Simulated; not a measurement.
Values for one crystal, relaxed and computed with an electronic-structure code at the PBE level (PAW); other levels are named.

```yaml
volume_per_atom: 8.43 Å³
band_gap: 4.44 eV (indirect)
Bulk modulus (Birch–Murnaghan fit): 251 GPa
Formation energy from the elements (no fitted shifts): -1.19 eV/atom
Pressure derivative B′: 4.0
Hole effective mass, band 3 of 3 at the edge: 0.32 along [100], 0.25 along [110], 0.23 along [111] (mₑ)
conduction_band_minimum: at X (3 equivalent valleys)
```

Q: Pick the material that matches.
(A) LiH, rock salt
(B) AlN, rock salt
(C) MgS, rock salt
(D) SnO2, rutile

A: B, AlN, rock salt

Space group Fm-3m (rock salt). This is a known high-pressure phase of the composition, computed here at zero pressure and temperature. The PBE relaxation kept the symmetry of its start; its stability against distortions is not shown here. The volume moved by -32 % from the start of the relaxation. The references are the lowest solids computed at this level, not always the standard phases (solids in place of the gases).

Potentials: the later of the program's two PAW sets.
